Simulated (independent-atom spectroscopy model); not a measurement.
Calculated: refractive index n = 1 − δ + i β from Henke atomic scattering factors, independent atoms; the tables cover 30 eV to 30 keV.

The intended calculation: Ni₃As₂O₈, density 5.555 g/cm³, photon energy 524.9 eV.

**Question.** The run returned δ = 2.462e+00 and β = 5.671e-01. What was wrong with the input?

**Answer.** The density was typed in kg/m³, 1000 times too large, and δ and β scale with it. The sound input gives δ = 2.462e-03 and β = 5.671e-04. The typed input was:

```yaml
formula: Ni3As2O8
density: 5555   # g/cm3
photon_energy: 524.9   # eV
```
